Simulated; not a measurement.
Input file for the program:

Input:
```yaml
crystal:
  lattice:
    - [1.5456331691, 0.8923717263, 5.4328148141]
    - [-1.5456331691, 0.8923717263, 5.4328148141]
    - [0.0, -1.7847434525, 5.4328148141]
  atoms:
    - { symbol: B, position: [0.0152734744, 0.0152734744, 0.0152734744] }
    - { symbol: N, position: [0.1132302404, 0.1132302404, 0.1132302404] }
    - { symbol: Si, position: [0.490036487, 0.490036487, 0.490036487] }
    - { symbol: Si, position: [0.6314927982, 0.6314927982, 0.6314927982] }
kpoints:
  mp_grid: { grid: [15, 15, 15] }
hamiltonian:
  xc: pbesol
  pseudopotentials: { paw: { folder: ./paw }, kind: paw }
scf:
  occupations: { method: fermi_dirac, width: 0.1 }
phonons:
  method: dfpt
  response_accuracy: low
  eigenvectors: true
  rigid_motions: translations
```

Output (shortened):

```
Pseudopotential: B, paw, valence charge 3
Pseudopotential: N, paw, valence charge 5
Pseudopotential: Si, paw, valence charge 4
Functional definition: PBEsol
Crystal: 4 atoms, lattice volume = 44.960 Å³
Basis set: ecut = 420 eV, 865 PW (Γ), exchange–correlation on 80×80×80 points (8 copies of the dense FFT grid, shifted against one another)
Bands: 12, of which v1, the nominal top of the filled ones, is band 8 counted from 1 (7 counted from 0)
Symmetry: 6 space group operations
k-points: 904 of 3375 (irreducible under 2 space group operations, time reversal used)
SCF iter   1: F=—  HF=-1777.945722 eV  |F-HF|=—  |Δ(HF+E_count)|=         —  Δρ=1.03e-1  dr2=1.23e1  ethr=3.10e-3  ⟨swp⟩=6.4  Hψ=80027  notcnv=0
preconditioner: auto → none
SCF iter   2: F=—  HF=-1774.438006 eV  |F-HF|=—  |Δ(HF+E_count)|=    3.51e0  Δρ=2.87e-2  dr2=6.45e-1  ethr=3.10e-3  ⟨swp⟩=3.8  Hψ=33100  notcnv=0  defer=4
SCF iter   3: F=—  HF=-1774.310565 eV  |F-HF|=—  |Δ(HF+E_count)|=   1.27e-1  Δρ=1.56e-2  dr2=1.93e-1  ethr=3.10e-3  ⟨swp⟩=3.7  Hψ=26766  notcnv=0
SCF iter   4: F=—  HF=-1774.276007 eV  |F-HF|=—  |Δ(HF+E_count)|=   3.46e-2  Δρ=6.14e-3  dr2=2.00e-2  ethr=1.21e-3  ⟨swp⟩=2.3  Hψ=19724  notcnv=0
SCF iter   5: F=—  HF=-1774.273200 eV  |F-HF|=—  |Δ(HF+E_count)|=   2.81e-3  Δρ=1.82e-3  dr2=8.89e-4  ethr=1.25e-4  ⟨swp⟩=1.9  Hψ=15281  notcnv=0
SCF iter   6: F=—  HF=-1774.273182 eV  |F-HF|=—  |Δ(HF+E_count)|=   1.89e-5  Δρ=3.62e-4  dr2=1.45e-4  ethr=5.56e-6  ⟨swp⟩=2.5  Hψ=16948  notcnv=0
SCF iter   7: F=—  HF=-1774.273162 eV  |F-HF|=—  |Δ(HF+E_count)|=   1.97e-5  Δρ=7.03e-5  dr2=4.65e-6  ethr=9.09e-7  ⟨swp⟩=1.4  Hψ=12603  notcnv=0
SCF iter   8: F=—  HF=-1774.273162 eV  |F-HF|=—  |Δ(HF+E_count)|=   1.37e-8  Δρ=9.19e-6  dr2=1.84e-8  ethr=2.91e-8  ⟨swp⟩=2.4  Hψ=14693  notcnv=0
SCF iter  11: F=-1774.273162 eV  HF=-1774.273162 eV  |F-HF|=4.55e-13  |Δ(HF+E_count)|=  8.87e-12  Δρ=4.20e-8  dr2=4.87e-13  ethr=1.00e-12  ⟨swp⟩=6.2  Hψ=50437  notcnv=0
the search or the solves at the SCF's close seem to have found levels that the self-consistency loop had missed (the run counts 1) …
SCF 1 converged in 11 iterations: F = -1774.273162 eV  dr2 = 4.87e-13
DFPT response loops at Γ: preconditioner auto → Kerker (q_TF=auto, 2.297 Å⁻¹) (partly filled bands, converged f_vac=0.000) …
SCF converged after 11 iterations
Free energy (F): -1774.273162 eV
Harris-Foulkes:  -1774.273162 eV  (|F-HF|=4.55e-13)
Internal energy: -1774.235480 eV  (E = F + TS)
E sigma→0 (E₀):  -1774.254321 eV
Entropy (-TS):   -0.037682 eV (-9.420 meV/atom)
Fermi energy:    10.257767 eV
--- Per-component energies (eV) ---
  E_band       = 36.190705
  E_kinetic    = 263.596703
  E_local      = -292.806198  (includes V_loc(G=0)·N_el)
  E_nonlocal   = 88.145429
  E_hartree    = 107.126763
  E_xc         = -204.947385
  E_vxc        = -211.252233  (∫ρ·V_xc dr)
  E_paw        = -1193.432017  (= ΣΔE_a)
  E_vpaw       = -25.747449  (= ΣTr[D̂ρ^β])
  E_aug_tail   = 0.000930  (compensation charges beyond the density's cutoff)
  E_ewald      = -542.025637
  E_core_change = 0.105931  (= ΣΔE_core)
  E_smearing   = -0.037682  (= −TS)
  E_closure    = 0.000000  (closes the sum)
  Σ components = -1774.273162   (vs F -1774.273162, Δ=0.00e0)
  [band-id]    e_kinetic+e_local+e_nonlocal+2·e_hartree+e_vxc+e_vpaw+e_augmentation_tail = 36.190709   (vs E_band 36.190705, Δ=3.44e-6)
--- Band table (eV; the first three rows and the last of 904) ---
  k-point 0: bands = ["-9.4229", "-1.9519", "-0.7062", "4.6792", "4.6792", "7.0978", "9.5362", "11.6333", "11.6333", "13.7381", "14.5110", "14.5110"]
  k-point 1: bands = ["-9.3671", "-1.8922", "-0.6308", "4.3466", "4.6156", "7.0606", "9.8400", "11.1685", "11.4377", "13.7426", "14.2906", "14.6375"]
  k-point 2: bands = ["-9.2034", "-1.7147", "-0.4154", "3.5641", "4.4433", "6.9438", "10.0462", "10.5335", "10.9753", "13.2698", "14.3464", "14.9555"]
  k-point 903: bands = ["-9.3195", "-3.0490", "2.1943", "3.7661", "4.6127", "4.6489", "10.9766", "11.1470", "11.3425", "13.8814", "14.3020", "14.7803"]
--- Phonons (Γ-DFPT): 8 representative perturbations + reference, on 904 of 3375 k-points (Σ response iterations 23) ---
  ASR residual: 1.681e-4 → 0.000e0 eV/Å²; symmetrization residual: 4.528e-5 eV/Å²
  ASR residual per site (eV/Å²): 5.63e-5 1.68e-4 1.53e-5 9.27e-6
  Γ frequencies (cm⁻¹): 0.00 0.00 0.00 141.15 141.15 501.73 511.23 511.23 540.19 672.45 672.45 759.75
  non-analytic LO–TO correction: not included (Born effective charges unavailable; polar crystals: no LO–TO splitting at Γ)
```

Cost: very roughly 8 core-minutes on shared cores.

Space group R3m. The start of the workflow was typed in or built on a structure type; neither database checked (COD, Materials Project) lists it. Its standing as an ambient phase is unchecked. The cell was relaxed with PBEsol under the symmetry of its start; its stability against distortions is not shown here. As this level gives no gap, phonon frequencies hold no LO–TO term and depend on the k-mesh and smearing (Fermi–Dirac, 0.1 eV here).

Potentials: the earlier of the program's two PAW sets. The files were generated under PBE; for other functionals the program regenerates the frozen cores, and for LDA and PBEsol the local potential too.

The program is a plane-wave DFT code.
